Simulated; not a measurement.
ScS:
```cif
data_S4Sc4
_chemical_formula_sum 'Sc4 S4'
_space_group_name_H-M_alt 'Fm-3m'
_space_group_IT_number 225
_space_group_name_Hall '-F 4 2 3'
_cell_length_a 5.21735
_cell_length_b 5.21735
_cell_length_c 5.21735
_cell_angle_alpha 90.000
_cell_angle_beta 90.000
_cell_angle_gamma 90.000
loop_
_atom_site_label
_atom_site_type_symbol
_atom_site_symmetry_multiplicity
_atom_site_Wyckoff_symbol
_atom_site_fract_x
_atom_site_fract_y
_atom_site_fract_z
_atom_site_occupancy
Sc1 Sc 4 b 0.50000 0.50000 0.50000 1
S1 S 4 a 0.00000 0.00000 0.00000 1
```
(The calculation used a cell of 2 atoms; values per cell refer to that cell.)

Relaxed with PBE.

Q: Which orbitals make up the states near the Fermi level in PBE in a plane-wave PAW code?

A: Within 0.5 eV of the Fermi level: Sc 3d 85 %, S 3p 7 %, outside the projected shells 6 %. Projections are on Löwdin-orthogonalised atomic valence shells; empty p or d shells of many metals are not among them.

Q: Tabulate the density of states.

A: States/eV per cell of 2 atoms, in 0.25 eV bins, energy from the Fermi level.

```
E (eV)  total  Sc 3d  S 3p  Sc 4s
------  -----  -----  ----  -----
-7.85    0.00   0.00  0.00   0.00
-7.60    0.00   0.00  0.00   0.00
-7.35    0.19   0.03  0.13   0.03
-7.10    0.51   0.08  0.34   0.07
-6.85    0.86   0.13  0.59   0.11
-6.60    1.63   0.24  1.15   0.19
-6.35    2.59   0.27  2.02   0.21
-6.10    1.04   0.13  0.80   0.07
-5.85    0.61   0.08  0.46   0.03
-5.60    1.34   0.20  1.06   0.03
-5.35    1.69   0.30  1.32   0.02
-5.10    2.28   0.46  1.74   0.02
-4.85    4.77   1.13  3.57   0.02
-4.60    2.60   0.50  2.05   0.01
-4.35    1.86   0.28  1.54   0.00
-4.10    0.96   0.16  0.78   0.00
-3.85    0.54   0.08  0.45   0.00
-3.60    0.32   0.04  0.27   0.00
-3.35    0.17   0.01  0.15   0.00
-3.10    0.04   0.00  0.04   0.00
-2.85    0.00   0.00  0.00   0.00
-2.60    0.00   0.00  0.00   0.00
-2.35    0.00   0.00  0.00   0.00
-2.10    0.03   0.03  0.00   0.00
-1.85    0.13   0.12  0.01   0.00
-1.60    0.21   0.19  0.01   0.00
-1.35    0.30   0.26  0.02   0.00
-1.10    0.40   0.33  0.03   0.00
-0.85    0.50   0.42  0.04   0.00
-0.60    0.64   0.54  0.05   0.00
-0.35    0.84   0.71  0.06   0.01
-0.10    1.02   0.87  0.07   0.01
0.15     1.20   1.02  0.08   0.02
0.40     1.51   1.30  0.09   0.02
0.65     1.83   1.58  0.10   0.03
0.90     2.14   1.87  0.10   0.03
1.15     2.62   2.28  0.13   0.04
1.40     3.30   2.90  0.16   0.06
1.65     4.13   3.63  0.23   0.10
1.90     5.15   4.41  0.32   0.22
2.15     4.34   3.84  0.26   0.09
2.40     1.81   1.26  0.18   0.12
2.65     1.97   1.29  0.21   0.14
2.90     2.20   1.37  0.27   0.08
3.15     1.40   0.83  0.22   0.07
3.40     1.20   0.59  0.20   0.12
3.65     1.03   0.42  0.16   0.13
3.90     0.71   0.24  0.11   0.15
4.15     0.81   0.24  0.13   0.19
4.40     1.31   0.37  0.22   0.25
4.65     1.14   0.17  0.14   0.28
4.90     1.17   0.14  0.12   0.29
```

The workflow started from an entry of the Crystallography Open Database (COD). Its standing as an ambient phase is unchecked. The cell was relaxed with PBE under the symmetry of its start; whether a distortion lowers the energy is not shown. No spin polarisation was allowed. With an odd number of electrons in the cell and no spin polarisation, the count alone makes it a metal.

Potentials: the later of the program's two PAW sets.
